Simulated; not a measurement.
Input:

CaO:
```yaml
crystal:
  lattice:
    - [0.00000, 2.38358, 2.38358]
    - [2.38358, 0.00000, 2.38358]
    - [2.38358, 2.38358, 0.00000]
  atoms:
    - { symbol: Ca, position: [0.00000, 0.00000, 0.00000] }
    - { symbol: O, position: [0.50000, 0.50000, 0.50000] }
```

This is the PBEsol-relaxed structure.

Task: All from the unnamed program at the PBEsol level (PAW), unless another level is named. Give the Born charges (a third of the trace).

Result: Ca +2.36, O -2.36 e.

Task: Predict the electronic dielectric constant ε∞ (DFPT).

Result: 3.86.

Space group Fm-3m (rock salt). The PBEsol relaxation kept the symmetry of its start.

Potentials: the later of the program's two PAW sets.
